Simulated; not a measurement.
Here is the system:

BeGe2O:
```xyz
4
Lattice="1.8313 1.0573 5.7238 -1.8313 1.0573 5.7238 0.0000 -2.1146 5.7238" Properties=species:S:1:pos:R:3 pbc="T T T"
Be     0.0000     0.0000    16.6974
O      0.0000     0.0000    15.1218
Ge     0.0000     0.0000     8.9865
Ge     0.0000     0.0000     6.4149
```

This is the PBE-relaxed structure.

Q: All from the unnamed program at the PBE level (PAW), unless another level is named. Predict the electronic character.

A: metallic (no gap).

Q: And the formation energy from the elements (no fitted shifts)?

A: -22 kJ/mol of atoms.

Q: Next, the density of states at the Fermi level?

A: 0.48 states/eV per atom (mean over ±0.08 eV).

Space group R3m. The start of the workflow was typed in or built on a structure type; neither database checked (COD, Materials Project) lists it. Whether it is the stable phase at ambient conditions was not checked. The PBE relaxation kept the symmetry of its start; its stability against distortions is not shown here. The volume moved by 32 % from the start of the relaxation. The references are the lowest solids computed at this level, not always the standard phases (solids in place of the gases). Spin–orbit coupling is left out wherever it is not named.

Potentials: the earlier of the program's two PAW sets.
